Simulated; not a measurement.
# LaSi and its competing phases

The calculation used DFT PBE, scalar-relativistic, plane waves, PAW. All cells share a 420 eV cutoff and Γ-centred k meshes spaced at most about 0.3 Å⁻¹ (about 0.25 or finer for metals, 2π included). No spin polarisation.

The zero of energy is the elements' standard structures at the same level; no fitted shifts are applied.

All energies are static (0 K, no zero-point motion).

The competitors are the elements and 4 reference phases of this chemical system (from databases or known types: La5Si3, La5Si4, LaSi, LaSi2), relaxed at the same level; other known phases may be missing.

The candidate was reached from: SiRu type (Pm-3m).

Space group Pm-3m (No. 221). a = 3.717 Å, b = 3.717 Å, c = 3.717 Å, α = 90.00°, β = 90.00°, γ = 90.00°
```
atom  site  symmetry       x       y       z
  La    1a      m-3m  0.0000  0.0000  0.0000
  Si    1b      m-3m  0.5000  0.5000  0.5000
```

Task: Is it stable, and against what?

Result: Not the lowest form: another structure of the same formula lies lower. Its formation energy is -0.419 eV/atom. The lowest competing phase at this composition is this:

| phase | space group | source | share of atoms | ΔE_f (eV/atom) |
| --- | --- | --- | --- | --- |
| LaSi | Cmcm (No. 63) | Materials Project | 1.0000 | -0.750 |

The candidate lies 0.33 eV/atom above this phase. The candidate matches no cell in the subsets of the Crystallography Open Database and the Materials Project at hand. The margin is far too high for a likely synthesis. The Crystallography Open Database lists this formula in another space group (No. 62). It has the caesium chloride type.
